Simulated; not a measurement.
ZnCu in space group Fd-3m (No. 227; Cu on 8b, Zn on 8a) at seven volumes, r²SCAN (plane waves, PAW), scaled uniformly. One row is withheld.

```
V (Å³/atom)  P (GPa)
-----------  -------
11.355             ?
11.729          9.67
12.103          4.40
12.478          0.00
12.852         -3.67
13.226         -6.74
13.601         -9.28
```

Fit the shown pressures and predict the withheld one.

Third-order Birch–Murnaghan: P = (3/2)B₀(x^(7/2) − x^(5/2))[1 + (3/4)(B′ − 4)(x − 1)] with x = (V₀/V)^(2/3). Least squares on the six rows gives V₀ = 12.478 Å³/atom, B₀ = 133.7 GPa, B′ = 5.03. At V = 11.355, x = 1.0649 and P = 15.99 GPa. The run itself gave 15.97 GPa.

The start of the workflow was typed in or built on a structure type; neither database checked (COD, Materials Project) lists it. It is not the phase usual at ambient conditions (space group No. 221). The r²SCAN relaxation kept the symmetry of its start; its stability against distortions is not shown here. The run is not spin-polarised.

Potentials: the earlier of the program's two PAW sets. The files were generated under PBE; for other functionals the program regenerates the frozen cores, and for LDA and PBEsol the local potential too.
